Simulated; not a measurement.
### Question
Each is relaxed and computed with plane-wave PAW PBEsol. Which is the only one with a gap?
(A) SiO2, rutile
(B) TaSi2, P6_222 (Ta on 3c, Si on 6i)
(C) SiW, rock salt
(D) BaSi2, P-3m1 (Ba on 1a, Si on 2d)

### Answer
A, SiO2, rutile. SiO2: gap 5.35 eV (direct); TaSi2: metal; SiW: metal; BaSi2: metal. Constructed cells (a structure type filled with these elements, in neither database checked): SiW, rock salt. Not the usual ambient phase: SiO2, rutile. Standing as an ambient phase not checked: BaSi2, P-3m1 (Ba on 1a, Si on 2d). Unstable at this level: SiW, rock salt. All cells were relaxed under the symmetry of their starts (and spin orders); stability against distortions was not tested throughout. Rows with no word on spin ran without spin polarisation. Scalar-relativistic: spin–orbit coupling is off unless named, which matters more the heavier the elements.

Potentials: the later of the program's two PAW sets.
